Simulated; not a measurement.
Polymorphs of ZrO2, each relaxed with plane-wave PAW r²SCAN:

A: P4_2/nmc
a = b = 3.6011 Å, c = 5.2300 Å, α = β = γ = 90.00°

```csv
atom,site,symmetry,x,y,z
Zr,2a,-4m2,0.0000,0.0000,0.0000
O,4d,2mm.,0.5000,0.0000,0.1964
```

B: P2_1/c
a = 5.153 Å, b = 5.225 Å, c = 5.331 Å, α = γ = 90.00°, β = 99.40°

```csv
atom,site,symmetry,x,y,z
Zr,4e,1,0.2761,0.0422,0.2098
O,4e,1,0.0688,0.3327,0.3448
O,4e,1,0.5503,0.2573,0.0223
```

C: Pbca, a = 5.099 Å, b = 10.090 Å, c = 5.270 Å, α = β = γ = 90.00°

**Question.** Rank these by energy per atom at 0 K (lowest first), as r²SCAN gives it.

**Answer.** B (+0 meV/atom), C (+14 meV/atom), A (+27 meV/atom)

**Question.** Give each one's gap.

**Answer.** A 4.60 eV; B 4.16 eV; C 4.28 eV.

Not the usual ambient phase: A; C. All cells were relaxed under the symmetry of their starts (and spin orders); stability against distortions was not tested throughout. Named crystals with no word on spin ran without spin polarisation. Spin–orbit coupling is left out wherever it is not named.

Energies hold the estimated change up to a 700 eV cutoff; steps of a few meV lie near the error of the meshes.

Potentials: the earlier of the program's two PAW sets. The files were generated under PBE; for other functionals the program regenerates the frozen cores, and for LDA and PBEsol the local potential too.
